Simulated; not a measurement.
TlC3: reading a single point

```
C Tl
1.0
    -3.04964    3.04964    3.61010
     3.04964   -3.04964    3.61010
     3.04964    3.04964   -3.61010
C Tl
6 2
Cartesian
  2.2262 0.8234 0.0000
  2.2262 -0.8234 3.6101
  0.8234 2.2262 3.6101
  0.8234 3.8730 0.0000
  3.0496 0.0000 0.0000
  0.0000 3.0496 0.0000
  0.0000 0.0000 1.8050
  0.0000 0.0000 5.4151
```

The numbers come from plane-wave PAW DFT: r2SCAN, no spin polarisation, 500 eV, 8×8×8 Γ-centred k points, gaussian occupations (width 0.051 eV). Nothing was relaxed.

- Stress: The pressure is 20.5 GPa (compression positive), so with the atoms held at these fractions the cell would first expand; the forces are large, so a full relaxation may end otherwise. The principal stresses -4.9, 33.2, 33.2 GPa differ, so its shape would change too.
- Formation energy: 2.04 eV an atom against the elements' usual phases (free molecules for gases, crystals otherwise, with no correction for O₂ or N₂), so at this geometry it isn't bound against them. Relaxing would lower it.
- Forces: The largest is on C1 (and as large on other atoms): 12.97 eV/Å, components (-9.17, 9.17, 0.00). It makes 180° with the line to a nearest neighbour, C5 at 1.16 Å, pointing away from it.
- Electronic structure: It is a metal, with about 3.8 states/eV a cell as the mean within 0.25 eV of the Fermi level, mostly C p (80 %) and Tl p (14 %).

Origin: a known structure type with other elements, at an estimated volume, so it need not be a known compound. Caveats: atoms or cell far from equilibrium.

The run behind this (8 atoms in its input) took 3.7 min (wall time) on one thread (processor not recorded). The program was a development build.
